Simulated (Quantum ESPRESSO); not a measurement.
# Electric field gradients in CO2

```xyz
24
Lattice="4.8917 2.8243 4.0518 -4.8917 2.8243 4.0518 0.0000 -5.6485 4.0518" Properties=species:S:1:pos:R:3 pbc="T T T"
C      0.0000     0.0000     0.0000
C      0.0000     0.0000     6.0777
C     -1.2333     3.5124     5.0648
C      1.2333    -3.5124     7.0907
C     -2.4252    -2.8243     5.0648
C      2.4252     2.8243     7.0907
C      3.6585    -0.6881     5.0648
C     -3.6585     0.6881     7.0907
O      0.0000     0.0000    10.9886
O      0.0000     0.0000     1.1669
O      0.0000     0.0000     7.2446
O      0.0000     0.0000     4.9109
O     -0.3020     2.9742     5.5175
O      0.3020    -2.9742     6.6380
O     -2.4247    -1.7486     5.5175
O      2.4247     1.7486     6.6380
O      2.7267    -1.2256     5.5175
O     -2.7267     1.2256     6.6380
O     -2.1650    -1.5987     8.6639
O      2.1650     1.5987     3.4916
O     -0.3020     2.6743     8.6639
O      0.3020    -2.6743     3.4916
O      2.4670    -1.0756     8.6639
O     -2.4670     1.0756     3.4916
```
Geometry: a computed entry of the Materials Project; it was not checked against measured cells. It is CO2 in R-3c; whether this form has been observed was not checked. Stability against distortions was not tested. Forces on the atoms reach 0.13 eV/Å at this level.

Computed: field gradients by the PAW reconstruction of the field gradient on a scalar-relativistic PBE ground state (a modified build of Quantum ESPRESSO, JTH datasets), 22.5 Ha, k-mesh 4×4×4 through Γ.

| site | site symmetry | Vzz (a.u.) | η_Q | ∣C_Q∣ (MHz) |
|---|---|---|---|---|
| C1 (atoms 1, 2) | -3 | -0.514 | 0.00 | – |
| C2 (atoms 3, 4, 5, 6, 7, 8) | 2 | -0.515 | 0.00 | – |
| O1 (atoms 9, 10, 11, 12) | 3 | 0.727 | 0.00 | 4.37 (¹⁷O) |
| O2 (atoms 13, 14, 15, 16, 17, 18, …) | 1 | 0.719 | 0.02 | 4.33 (¹⁷O) |

Quadrupole moments taken as inputs (sizes, barn, from the tables of PySCF and pymatgen): ¹⁷O 0.0256.

Principal values are ordered |Vxx| ≤ |Vyy| ≤ |Vzz|, η = (Vxx − Vyy)/Vzz, and C_Q = eQVzz/h is given by its size. Cores are frozen. Against all-electron runs on small test molecules, this scheme's |Vzz| missed by +9 % on C, −2 to +6 % on O. Static lattice: thermal averaging is not included.
